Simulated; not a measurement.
CaF2:
```cif
data_Ca4F8
_chemical_formula_sum 'Ca4 F8'
_space_group_name_H-M_alt 'Pnma'
_space_group_IT_number 62
_space_group_name_Hall '-P 2ac 2n'
_cell_length_a 5.92739
_cell_length_b 3.56292
_cell_length_c 6.97163
_cell_angle_alpha 90.000
_cell_angle_beta 90.000
_cell_angle_gamma 90.000
loop_
_space_group_symop_operation_xyz
  'x, y, z'
  '-x, -y, -z'
  '-x+1/2, -y, z+1/2'
  'x+1/2, y, -z+1/2'
  'x+1/2, -y+1/2, -z+1/2'
  '-x+1/2, y+1/2, z+1/2'
  '-x, y+1/2, -z'
  'x, -y+1/2, z'
loop_
_atom_site_label
_atom_site_type_symbol
_atom_site_symmetry_multiplicity
_atom_site_Wyckoff_symbol
_atom_site_fract_x
_atom_site_fract_y
_atom_site_fract_z
_atom_site_occupancy
Ca1 Ca 4 c 0.24917 0.25000 0.88892 1
F1 F 4 c 0.47890 0.25000 0.16456 1
F2 F 4 c 0.14269 0.75000 0.07389 1
```

Relaxed at zero pressure with DFT-r²SCAN with PAW potentials.

Task: The volume is raised by 3 % and shape and atoms relax at that volume. What pressure results, and how do the axes share the change?

Result: -2.3 GPa; a 0.9 %, b 1.3 %, c 0.8 %; the energy rises by 3 meV/atom.

Task: The gap sampled on the k-mesh is 8.73 eV before. And after?

Result: 8.50 eV.

Task: Give the new structure.

Result: 
Space group Pnma (No. 62); a = 5.9782 Å, b = 3.6081 Å, c = 7.0306 Å, α = β = γ = 90.00°

```
atom  site  symmetry       x       y       z
----  ----  --------  ------  ------  ------
Ca      4c       .m.  0.2497  0.7500  0.3924
F       4c       .m.  0.4828  0.2500  0.1619
F       4c       .m.  0.1418  0.7500  0.0760
```

The phase is kept; no other phase was compared at this pressure.

The workflow started from a Materials Project entry (that database holds measured and hypothetical structures alike); the Crystallography Open Database copy checked does not list it. It is not the phase usual at ambient conditions (space group No. 225). Symmetry was held in the r²SCAN relaxation; its stability against distortions is not shown here.

Potentials: the later of the program's two PAW sets.
